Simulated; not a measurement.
Si2Mo (MoSi2 or CaC2 type), relaxed and computed with several functionals (plane waves, PAW).

```csv
functional,a (Å),c (Å),V (Å³/atom),ΔH_f (eV/atom),B₀ by P(V) fit (GPa)
r²SCAN,3.202,7.819,13.36,-0.47,217
LDA,(withheld),(withheld),(withheld),(withheld),(withheld)
PBEsol,3.190,7.821,13.27,-0.60,218
```

Q: What belongs in the gaps?

A: 
- LDA, a (Å): 3.174
- LDA, c (Å): 7.777
- LDA, V (Å³/atom): 13.06
- LDA, ΔH_f (eV/atom): -0.59
- LDA, B₀ by P(V) fit (GPa): 224

All cells were relaxed under the symmetry of their starts (and spin orders); stability against distortions was not tested throughout. Rows with no word on spin ran without spin polarisation. Spin–orbit coupling is left out wherever it is not named.

Potentials: the later of the program's two PAW sets.

The program is a plane-wave DFT code.

Formation energies count from the lowest solids of the elements computed at the same level, not from gases.
